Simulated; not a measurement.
A run. Input:

Input:
```yaml
crystal:
  lattice:
    - [-1.575, 1.575, 1.575]
    - [1.575, -1.575, 1.575]
    - [1.575, 1.575, -1.575]
  atoms:
    - { symbol: Mo, position: [0.0, 0.0, 0.0] }
kpoints:
  mp_grid: { grid: [15, 15, 15] }
hamiltonian:
  xc: r2scan
  pseudopotentials: { paw: { folder: ./paw }, kind: paw }
scf:
  occupations: { method: gaussian, width: 0.1 }
relax:
  f_tol: 0.02
  max_steps: 150
  cell: {}
output: { eigenvalues: true }
```

Output (shortened):

```
Pseudopotential: Mo, paw, valence charge 14
Functional definition: r2SCAN
Crystal: 1 atoms, lattice volume = 15.628 Å³
Basis set: ecut = 500 eV, 381 PW (Γ), exchange–correlation on 80×80×80 points (64 copies of the dense FFT grid, shifted against one another)
Bands: 11, of which v1, the nominal top of the filled ones, is band 7 counted from 1 (6 counted from 0)
Symmetry: 48 space group operations
Space group: Im-3m (ITA 229), of the structure as read, at distance tolerance 2.5e-5 Å
k-points: 120 of 3375
SCF iter   1: F=—  HF=-4968.070141 eV  |F-HF|=—  |Δ(HF+E_count)|=         —  Δρ=1.04e-1  dr2=1.74e0  dr2_τ=4.40e-2  ethr=3.10e-3  ⟨swp⟩=5.0  Hψ=7669  notcnv=0
preconditioner: auto → none
SCF iter   2: F=—  HF=-4967.592649 eV  |F-HF|=—  |Δ(HF+E_count)|=   4.77e-1  Δρ=3.27e-2  dr2=6.65e-2  dr2_τ=5.51e-2  ethr=3.10e-3  ⟨swp⟩=2.0  Hψ=3512  notcnv=0  defer=11
SCF iter   3: F=—  HF=-4967.619742 eV  |F-HF|=—  |Δ(HF+E_count)|=   2.71e-2  Δρ=1.45e-2  dr2=1.11e-2  dr2_τ=1.28e-3  ethr=4.75e-4  ⟨swp⟩=2.0  Hψ=1787  notcnv=0  defer=11
SCF iter   4: F=—  HF=-4967.625549 eV  |F-HF|=—  |Δ(HF+E_count)|=   5.81e-3  Δρ=9.02e-4  dr2=4.94e-5  dr2_τ=4.40e-6  ethr=7.94e-5  ⟨swp⟩=2.5  Hψ=2201  notcnv=0  defer=11
SCF iter   5: F=—  HF=-4967.625582 eV  |F-HF|=—  |Δ(HF+E_count)|=   3.29e-5  Δρ=1.57e-4  dr2=3.60e-6  dr2_τ=5.46e-7  ethr=3.53e-7  ⟨swp⟩=2.9  Hψ=2133  notcnv=0  defer=11
SCF iter   6: F=-4967.625581 eV  HF=-4967.625581 eV  |F-HF|=4.16e-8  |Δ(HF+E_count)|=   9.46e-7  Δρ=2.41e-5  dr2=7.57e-8  dr2_τ=2.52e-9  ethr=7.14e-10  ⟨swp⟩=4.3  Hψ=6864  notcnv=0
SCF 1 converged in 6 iterations: F = -4967.625581 eV  dr2 = 7.57e-8
relax step   1: F+E_penalty+E_count = -4967.62558093 eV  Δ(F+E_penalty+E_count) = +0.000e0 eV  max|allowed force component| = 0.000e0 eV/Å  Δτ_max = 0.0000 Å  P = +0.444 GPa  Ω = 15.628 Å³  (6 SCF iters, dr2 threshold 1.00e-7 eV, accepted)
Crystal: 1 atoms, lattice volume = 15.705 Å³
iter 1 solved again at ethr=2.49e-8 eV; its pass at ethr=3.10e-3 eV (dr2=3.48e-6 eV) is discarded
SCF iter   1: F=—  HF=-4967.624864 eV  |F-HF|=—  |Δ(HF+E_count)|=         —  Δρ=2.44e-4  dr2=4.15e-6  dr2_τ=4.06e-4  ethr=2.49e-8  ⟨swp⟩=3.3  Hψ=9772  notcnv=0
preconditioner: auto → none
SCF iter   2: F=—  HF=-4967.625445 eV  |F-HF|=—  |Δ(HF+E_count)|=   5.81e-4  Δρ=2.03e-4  dr2=2.48e-6  dr2_τ=4.80e-7  ethr=2.49e-8  ⟨swp⟩=2.0  Hψ=2169  notcnv=0
SCF iter   3: F=—  HF=-4967.625447 eV  |F-HF|=—  |Δ(HF+E_count)|=   2.35e-6  Δρ=6.99e-5  dr2=3.12e-7  dr2_τ=9.95e-8  ethr=1.77e-8  ⟨swp⟩=2.9  Hψ=2169  notcnv=0
SCF iter   4: F=-4967.625448 eV  HF=-4967.625448 eV  |F-HF|=9.79e-9  |Δ(HF+E_count)|=   4.82e-7  Δρ=1.52e-5  dr2=2.88e-8  dr2_τ=3.11e-9  ethr=7.14e-10  ⟨swp⟩=5.1  Hψ=6461  notcnv=0
SCF 2 converged in 4 iterations: F = -4967.625448 eV  dr2 = 2.88e-8
relax step   2: F+E_penalty+E_count = -4967.62544768 eV  Δ(F+E_penalty+E_count) = +1.333e-4 eV  max|allowed force component| = 0.000e0 eV/Å  Δτ_max = 0.0000 Å  P = -0.915 GPa  Ω = 15.705 Å³  energy of the carried Pulay correction = -1.796e-5 eV  (4 SCF iters, …
Crystal: 1 atoms, lattice volume = 15.653 Å³
iter 1 solved again at ethr=1.19e-8 eV; its pass at ethr=3.10e-3 eV (dr2=1.67e-6 eV) is discarded
SCF iter   1: F=—  HF=-4967.625347 eV  |F-HF|=—  |Δ(HF+E_count)|=         —  Δρ=1.69e-4  dr2=1.95e-6  dr2_τ=1.84e-4  ethr=1.19e-8  ⟨swp⟩=3.2  Hψ=9774  notcnv=0
preconditioner: auto → none
SCF iter   2: F=—  HF=-4967.625608 eV  |F-HF|=—  |Δ(HF+E_count)|=   2.61e-4  Δρ=1.36e-4  dr2=1.08e-6  dr2_τ=2.04e-7  ethr=1.19e-8  ⟨swp⟩=2.0  Hψ=2169  notcnv=0
SCF iter   3: F=—  HF=-4967.625609 eV  |F-HF|=—  |Δ(HF+E_count)|=   1.08e-6  Δρ=4.65e-5  dr2=1.36e-7  dr2_τ=4.05e-8  ethr=7.74e-9  ⟨swp⟩=2.9  Hψ=2165  notcnv=0
SCF iter   4: F=—  HF=-4967.625610 eV  |F-HF|=—  |Δ(HF+E_count)|=   2.10e-7  Δρ=8.24e-6  dr2=8.02e-9  dr2_τ=1.18e-9  ethr=9.71e-10  ⟨swp⟩=2.0  Hψ=2044  notcnv=0
SCF iter   5: F=—  HF=-4967.625610 eV  |F-HF|=—  |Δ(HF+E_count)|=   1.77e-9  Δρ=2.10e-6  dr2=3.75e-10  dr2_τ=5.64e-11  ethr=5.73e-11  ⟨swp⟩=3.0  Hψ=2175  notcnv=0
SCF iter   6: F=-4967.625610 eV  HF=-4967.625610 eV  |F-HF|=4.55e-12  |Δ(HF+E_count)|=  2.19e-10  Δρ=2.97e-7  dr2=3.93e-12  dr2_τ=1.27e-12  ethr=1.00e-12  ⟨swp⟩=4.0  Hψ=6233  notcnv=0
SCF 3 converged in 6 iterations: F = -4967.625610 eV  dr2 = 3.93e-12
relax step   3: F+E_penalty+E_count = -4967.62560955 eV  Δ(F+E_penalty+E_count) = -2.862e-5 eV  max|allowed force component| = 0.000e0 eV/Å  Δτ_max = 0.0000 Å  P = -0.003 GPa  Ω = 15.653 Å³  energy of the carried Pulay correction = -5.856e-6 eV  (6 SCF iters, accepted)
Crystal: 1 atoms, lattice volume = 15.653 Å³
iter 1 solved again at ethr=5.92e-9 eV; its pass at ethr=3.10e-3 eV (dr2=8.29e-7 eV) is discarded
SCF iter   1: F=—  HF=-4967.625614 eV  |F-HF|=—  |Δ(HF+E_count)|=         —  Δρ=3.60e-5  dr2=3.65e-9  dr2_τ=1.02e-9  ethr=5.92e-9  ⟨swp⟩=3.2  Hψ=12123  notcnv=0
preconditioner: auto → none
SCF iter   2: F=—  HF=-4967.625614 eV  |F-HF|=—  |Δ(HF+E_count)|=   4.63e-7  Δρ=1.80e-5  dr2=9.01e-10  dr2_τ=1.35e-8  ethr=2.61e-11  ⟨swp⟩=2.0  Hψ=1646  notcnv=0
SCF iter   3: F=—  HF=-4967.625614 eV  |F-HF|=—  |Δ(HF+E_count)|=   1.60e-7  Δρ=6.77e-7  dr2=1.72e-11  dr2_τ=2.03e-11  ethr=6.44e-12  ⟨swp⟩=2.9  Hψ=2057  notcnv=0
SCF iter   4: F=-4967.625614 eV  HF=-4967.625614 eV  |F-HF|=0.00e0  |Δ(HF+E_count)|=  1.50e-10  Δρ=1.05e-7  dr2=7.08e-13  dr2_τ=1.75e-13  ethr=1.00e-12  ⟨swp⟩=5.0  Hψ=4754  notcnv=0
SCF 4 converged in 4 iterations: F = -4967.625614 eV  dr2 = 7.08e-13
relax step   4: F+E_penalty+E_count = -4967.62561420 eV  Δ(F+E_penalty+E_count) = -4.649e-6 eV  max|allowed force component| = 0.000e0 eV/Å  Δτ_max = 0.0000 Å  P = -0.003 GPa  Ω = 15.653 Å³  stress off target by 2.94e-3 GPa  SCF on the basis re-selected at …
basis re-selected at this cell: Δ(F+E_penalty+E_count) = -4.649e-6 eV, ΔP = +0.000 GPa vs the last step
SCF converged after 4 iterations
Stability not checked: this state was not tested for a lower state beside it, because too few of the mixer's solves of this state at the end of the SCF gave a …
Free energy (F): -4967.625614 eV
Harris-Foulkes:  -4967.625614 eV  (|F-HF|=0.00e0)
Internal energy: -4967.622278 eV  (E = F + TS)
E sigma→0 (E₀):  -4967.623946 eV
Entropy (-TS):   -0.003336 eV (-3.336 meV/atom)
Fermi energy:    20.943929 eV
--- Per-component energies (eV) ---
  E_band       = -68.475676
  E_kinetic    = 421.119322
  E_local      = -768.439034  (includes V_loc(G=0)·N_el)
  E_nonlocal   = 147.678016
  E_hartree    = 260.759437
  E_xc         = -170.905837
  E_vxc        = -245.579537  (∫ρ·V_xc dr)
  E_paw        = -3228.149759  (= ΣΔE_a)
  E_vpaw       = -161.119790  (= ΣTr[D̂ρ^β])
  E_aug_tail   = 0.000022  (compensation charges beyond the density's cutoff)
  E_vtau       = 16.346466  (kinetic-family band-sum trace: ∫τ·v_τ [+ j·A + Jᵃ·Aᵃ] dr)
  E_ewald      = -1629.463244
  E_core_change = -0.221201  (= ΣΔE_core)
  E_smearing   = -0.003336  (= −TS)
  E_closure    =  0.000000  (closes the sum)
  Σ components = -4967.625614   (vs F -4967.625614, Δ=0.00e0)
  [band-id]    e_kinetic+e_local+e_nonlocal+2·e_hartree+e_vxc+e_vpaw+e_augmentation_tail+e_vtau = -68.475662   (vs E_band -68.475676, Δ=1.41e-5)
--- Forces (eV/Å), atoms counted from 1 ---
  atom   1  Mo     0.00000000     0.00000000     0.00000000
  max |Σ_I F_I| component: 0.0 eV/Å
--- Stress (GPa, compression-positive) ---
       -0.002944       0.000000       0.000000
        0.000000      -0.002944       0.000000
        0.000000       0.000000      -0.002944
  P = ⅓ Tr σ = -0.0029 GPa (-0.029 kbar)
--- Band table (eV; the first three rows and the last of 120) ---
  k-point 0: bands = ["-42.2680", "-14.7227", "-14.7227", "-14.7227", "13.3509", "19.5691", "19.5691", "19.5691", "22.8951", "22.8951", "36.3131"]
  k-point 1: bands = ["-42.2558", "-14.7918", "-14.7439", "-14.7232", "13.5567", "19.4522", "19.5482", "19.7613", "22.7224", "22.8968", "36.4631"]
  k-point 2: bands = ["-42.2212", "-14.9847", "-14.8033", "-14.7246", "14.1301", "19.1379", "19.4547", "20.3260", "22.3903", "22.9133", "36.7745"]
  k-point 119: bands = ["-41.7825", "-15.7473", "-15.7347", "-15.7347", "15.4249", "15.4591", "24.8058", "24.8058", "25.0201", "30.1691", "30.8679"]
--- Relaxed structure (3 steps of the walk, 2 accepted, 1 SCFs on fresh bases) ---
  F+E_penalty+E_count = -4967.62561420 eV   max|allowed force component| = 0.000e0 eV/Å   (the final SCF, on the basis selected at the relaxed cell)
  cell:  # Å, volume = 15.6531 Å³
    - [-1.575844016079085, 1.575844016079085, 1.575844016079085]
    - [1.575844016079085, -1.575844016079085, 1.575844016079085]
    - [1.575844016079085, 1.575844016079085, -1.575844016079085]
  atoms:
    - { symbol: Mo, position: [0.0, 0.0, 0.0] }
```

Cost: very roughly 11 core-seconds on shared cores.

Symmetry was held in the r²SCAN relaxation. No spin polarisation was allowed. Scalar-relativistic: spin–orbit coupling is off unless named, which matters more the heavier the elements.

Potentials: the earlier of the program's two PAW sets. The files were generated under PBE; for other functionals the program regenerates the frozen cores, and for LDA and PBEsol the local potential too.

The program is a plane-wave DFT code.
